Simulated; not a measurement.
A plane-wave run on ThBr4

The input, for the program (plane waves, PAW):

```yaml
crystal:
  lattice:
    - [-4.430795, 4.430795, 3.950557]
    - [4.430795, -4.430795, 3.950557]
    - [4.430795, 4.430795, -3.950557]
  atoms:
    - { symbol: Th, position: [0.125, 0.875, 0.25] }
    - { symbol: Th, position: [0.875, 0.125, 0.75] }
    - { symbol: Br, position: [0.357, 0.796, 0.561] }
    - { symbol: Br, position: [0.796, 0.735, 0.439] }
    - { symbol: Br, position: [0.735, 0.796, 0.939] }
    - { symbol: Br, position: [0.796, 0.357, 0.061] }
    - { symbol: Br, position: [0.643, 0.204, 0.439] }
    - { symbol: Br, position: [0.204, 0.643, 0.939] }
    - { symbol: Br, position: [0.265, 0.204, 0.061] }
    - { symbol: Br, position: [0.204, 0.265, 0.561] }
  symmetry: { tolerance: 0.0003 }
kpoints:
  mp_grid: { grid: [5, 5, 5], shift: [0, 0, 0] }
  band_path:
    path:
      - [0.0, 0.0, 0.0]
      - [0.0, 0.0, 0.5]
      - [-0.5, 0.5, 0.5]
      - [0.0, 0.0, 0.0]
      - [0.44874369, 0.44874369, -0.44874369]
      - [-0.44874369, 0.55125631, 0.44874369]
      - [-0.5, 0.5, 0.5]
      - [0.0, 0.0, 0.5]
      - [0.25, 0.25, 0.25]
      - [0.0, 0.5, 0.0]
      - [0.0, 0.0, 0.0]
    npoints: 6
magnetization:
  spin_polarized: false
scf:
  occupations: { method: fermi_dirac }
  lower_state_search: "off"
  max_iter: 200
hamiltonian:
  pseudopotentials: { kind: paw }
  xc: pbesol
basis:
  ecutwfc: 420
  fft_grid_basis: typed
output:
  forces: true
  stress: true
  eigenvalues: true
  bader: true
  populations: true
  elf: true
  write_potential: true
  volumetric_format: npy
  dos:
    e_range: [-12, 8]
    de: 0.05
    projected: { site_lists: { Br: [Br], Th: [Th] } }
checkpoint:
  read: saved_state
```

The run starts from an earlier solution of this cell. 

Output (shortened):

```
Pseudopotentials: kind: paw
Pseudopotential: Th, paw, valence charge 12, recommended cutoff 420 eV (normal), Th.paw
Pseudopotential: Br, paw, valence charge 7, recommended cutoff 420 eV (normal), Br.paw
Functional definition: PBEsol
  exchange = pbesol_x
  correlation = pbesol_c
Crystal: 10 atoms, lattice volume = 310.228 Å³
Basis set: ecut = 420 eV, 6113 PW (Γ), exchange–correlation on 100×100×100 points (8 copies of the dense FFT grid, shifted against one another)
Bands: 50, of which v1, the nominal top of the filled ones, is band 40 counted from 1 (39 counted from 0)
Symmetry: 16 space group operations
Space group: I41/amd (ITA 141), of the structure as read, at distance tolerance 2.0e-3 Å
k-points: 18 of 125
Initial density: read from a saved state, or passed on in memory by an earlier SCF of this step, an earlier step, the calling program or the single point that the run made first
Functional: x = pbesol(κ = 0.804, μ = 0.1235), c = pbesol(β = 0.046)
SCF iter   1: F=—  Δρ=5.64e-4  dr2=2.07e-4
SCF iter   2: F=—  Δρ=2.86e-4  dr2=3.23e-5
SCF iter   3: F=—  Δρ=7.02e-5  dr2=4.94e-6
SCF iter   4: F=—  Δρ=1.21e-5  dr2=4.18e-7
SCF iter   5: F=-48021.2254 eV  Δρ=1.94e-6  dr2=1.35e-8
Free energy (F): -48021.2254 eV
Harris-Foulkes:  -48021.2254 eV  (|F-HF|=2.35e-8)
Internal energy: -48021.2254 eV  (E = F + TS)
E sigma→0 (E₀):  -48021.2254 eV
Entropy (-TS):    0.0000 eV (-0.000 meV/atom)
Fermi energy:    6.0855 eV
--- Per-component energies (eV) ---
  E_band       = -284.2533
  E_kinetic    = 1521.4748
  E_local      = -2959.4511  (includes V_loc(G=0)·N_el)
  E_nonlocal   = 886.6421
  E_hartree    = 822.4885
  E_xc         = -2865.9190
  E_vxc        = -1188.2593  (∫ρ·V_xc dr)
  E_paw        = -41371.3975  (= ΣΔE_a)
  E_vpaw       = -189.6386  (= ΣTr[D̂ρ^β])
  E_aug_tail   =  0.0000  (compensation charges beyond the density's cutoff)
  E_ewald      = -4056.0761
  E_core_change = 1.0128  (= ΣΔE_core)
  E_smearing   =  0.0000  (= −TS)
--- Forces (eV/Å), atoms counted from 1 ---
  atom   1  Th     0.0000     0.0000     0.0000
  atom   2  Th     0.0000     0.0000     0.0000
  atom   3  Br     0.0000     0.2084     0.0103
  atom   4  Br    -0.2084     0.0000     0.0103
  atom   5  Br     0.0000    -0.2084     0.0103
  atom   6  Br     0.2084     0.0000     0.0103
  atom   7  Br     0.0000    -0.2084    -0.0103
  atom   8  Br    -0.2084     0.0000    -0.0103
  atom   9  Br     0.0000     0.2084    -0.0103
  atom  10  Br     0.2084     0.0000    -0.0103
--- Stress (GPa, compression-positive) ---
        0.9716       0.0000       0.0000
        0.0000       0.9716       0.0000
        0.0000       0.0000       0.0451
  P = ⅓ Tr σ = 0.6628 GPa (6.628 kbar)
--- Löwdin populations: 10 sites ---
  site symbol       q [e]
     0     Th     11.5785
     1     Th     11.5785
     2     Br      7.0726
     3     Br      7.0726
     4     Br      7.0726
     5     Br      7.0726
     6     Br      7.0726
     7     Br      7.0726
     8     Br      7.0726
     9     Br      7.0726
  spilling = 0.0033 (of n_electrons = 80.0000)
--- Bader charges: 10 sites ---
  site symbol  charge [e]  shift [e]
     0     Th      2.2985     0.0000
     1     Th      2.2985     0.0000
     2     Br     -0.5746     0.0000
     3     Br     -0.5746     0.0000
     4     Br     -0.5746     0.0000
     5     Br     -0.5746     0.0000
     6     Br     -0.5746     0.0000
     7     Br     -0.5746     0.0000
     8     Br     -0.5746     0.0000
     9     Br     -0.5746     0.0000
```

Total energies depend on the potentials used, so only differences within one code and one set of settings carry meaning.

Origin: a database entry at a rescaled volume.

The run behind this (10 atoms in its input) took 1.9 min of wall time on one thread (processor not recorded). The program was a development build.
